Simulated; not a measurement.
CrN in space group R-3m (No. 166; Cr on 3a, N on 3b), plane-wave PAW PBEsol, all energies at zero smearing, with the estimated change up to a 700 eV cutoff added, with one set of potentials and settings (totals compare only within such a set). Cell of 4 atoms (2 Cr, 2 N): -7457.600 eV.

```
element             reference phase  E (eV/atom)
-------  --------------------------  -----------
Cr       Im-3m, 1 atoms in the cell   -3349.1978
N        P2_13, 8 atoms in the cell    -378.4882
```

Formation energy per atom, worked out: (-7457.600 − 2×(-3349.1978) − 2×(-378.4882))/4 = -0.557 eV/atom (-54 kJ per mol of atoms), at 0 K, without zero-point energy or fitted corrections.

The workflow started from a Materials Project entry (that database holds measured and hypothetical structures alike); the Crystallography Open Database copy checked does not list it. COD files the formula under space group No. 225. Its standing as an ambient phase is unchecked. Symmetry was held in the PBEsol relaxation, as lowered by the spin order; its stability against distortions is not shown here. Magnetic state: antiferromagnetic, chosen from 5 collinear starts compared on coarse meshes (ties went to the first, and starts can fall back to one state), not a proven ground state. No Hubbard U is applied. The references are the lowest solids computed at this level, not always the standard phases (solids in place of the gases).

Potentials: the later of the program's two PAW sets.
